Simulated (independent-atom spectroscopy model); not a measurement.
Model calculation of the refractive index n = 1 − δ + i β from Henke atomic scattering factors, independent atoms; the tables cover 30 eV to 30 keV.

The intended calculation: Li₃Mn₄CuO₈, density 4.581 g/cm³, photon energy 524.9 eV.

Q: The run returned δ = 1.753e+00 and β = 2.681e-01. What was wrong with the input?

A: The density was typed in kg/m³, 1000 times too large, and δ and β scale with it. The sound input gives δ = 1.753e-03 and β = 2.681e-04. The typed input was:

```yaml
formula: Li3Mn4CuO8
density: 4581   # g/cm3
photon_energy: 524.9   # eV
```
